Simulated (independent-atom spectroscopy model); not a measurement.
X-ray reflectivity of ZnO / Al₂O₃

Calculated: specular X-ray reflectivity by Parratt recursion with Névot-Croce roughness and Henke factors; no beam divergence or background; θ is the grazing angle of incidence, not 2θ. Photon energy 8047.8 eV; layers from the top.

| layer | density (g/cm³) | thickness (nm) | roughness of its top (nm) |
| --- | --- | --- | --- |
| ZnO | 5.59 | 3.03 | 0.95 |
| Al₂O₃ | 3.95 | substrate | 0.5 |

(θ (°), log₁₀ R): (0.100, -0.01), (0.150, -0.01), (0.200, -0.01), (0.250, -0.02), (0.300, -0.48), (0.350, -1.04), (0.400, -1.36), (0.450, -1.62), (0.500, -1.83), (0.550, -2.03), (0.600, -2.21), (0.650, -2.39), (0.700, -2.56), (0.750, -2.73), (0.800, -2.90), (0.850, -3.07), (0.900, -3.25), (0.950, -3.44), (1.000, -3.63), (1.050, -3.83), (1.100, -4.04), (1.150, -4.27), (1.200, -4.52), (1.250, -4.80), (1.300, -5.11), (1.350, -5.48), (1.400, -5.94), (1.450, -6.64), (1.500, -8.32), (1.550, -7.02), (1.600, -6.54), (1.650, -6.32), (1.700, -6.21), (1.750, -6.16), (1.800, -6.16), (1.850, -6.18), (1.900, -6.22), (1.950, -6.28), (2.000, -6.35), (2.050, -6.43), (2.100, -6.52), (2.150, -6.62), (2.200, -6.73), (2.250, -6.83), (2.300, -6.95), (2.350, -7.06), (2.400, -7.17), (2.450, -7.28), (2.500, -7.39), (2.550, -7.49), (2.600, -7.60), (2.650, -7.70), (2.700, -7.79), (2.750, -7.89), (2.800, -7.98), (2.850, -8.07), (2.900, -8.16), (2.950, -8.26), (3.000, -8.35), (3.050, -8.44)

The reflectivity stays below one half from 0.3° on. Away from its ends the grid shows 1 minimum deeper than 0.02 in log₁₀ R, and log₁₀ R is -8.4 at 3.05°.
